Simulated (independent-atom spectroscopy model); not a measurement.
Ce₄Fe₃B₆: electron backscattering and penetration

Material: Ce₄Fe₃B₆, density 7.614 g/cm³ (from a DFT-relaxed cell). Monte Carlo simulation with 6000 electron tracks, free-atom Dirac elastic cross sections and the Joy-Luo stopping power; no straggling, secondaries or channelling.

Input settings:

```yaml
task: "sem"
elements: ["Ce", "Fe", "B"]
counts: [4, 3, 6]
density: 7.614   # g/cm^3
beam_energy: [2, 10, 15]   # keV
tilt: 30   # deg
```

Beam tilt 30° from the normal.

```
beam (keV)  backscatter coefficient  mean exit energy / beam energy  depth holding 99 % of tracks (nm)  median deposition depth (nm)  radius holding 90 % of exits (nm)
         2                     0.36                            0.71                                 37                            10                                 18
        10                     0.41                            0.73                                400                           110                                220
        15                     0.42                            0.74                                750                           220                                420
```

Run: 0.81 s of CPU time on 1 thread of Intel(R) Xeon(R) Processor @ 2.60GHz (shared host), peak memory 0.87 GiB.
